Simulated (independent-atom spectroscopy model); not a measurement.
# X-ray reflectivity of HfO₂ / InP

Simulated: specular X-ray reflectivity by Parratt recursion with Névot-Croce roughness and Henke factors; no beam divergence or background; θ is the grazing angle of incidence, not 2θ. Photon energy 10000 eV; layers from the top.

```
layer  density (g/cm³)  thickness (nm)  roughness of its top (nm)
 HfO₂             8.78            2.21                       0.74
  InP             4.81       substrate                       0.41
```

(θ (°), log₁₀ R): (0.100, -0.04), (0.150, -0.07), (0.200, -0.11), (0.250, -0.52), (0.300, -1.09), (0.350, -1.40), (0.400, -1.64), (0.450, -1.84), (0.500, -2.02), (0.550, -2.18), (0.600, -2.33), (0.650, -2.48), (0.700, -2.63), (0.750, -2.77), (0.800, -2.92), (0.850, -3.07), (0.900, -3.22), (0.950, -3.38), (1.000, -3.55), (1.050, -3.72), (1.100, -3.89), (1.150, -4.08), (1.200, -4.28), (1.250, -4.48), (1.300, -4.71), (1.350, -4.95), (1.400, -5.21), (1.450, -5.48), (1.500, -5.78), (1.550, -6.05), (1.600, -6.26), (1.650, -6.33), (1.700, -6.31), (1.750, -6.27), (1.800, -6.23), (1.850, -6.22), (1.900, -6.22), (1.950, -6.25), (2.000, -6.28), (2.050, -6.33)

The reflectivity stays below one half from 0.25° on. Away from its ends the grid shows 1 minimum deeper than 0.02 in log₁₀ R, and log₁₀ R is -6.3 at 2.05°.
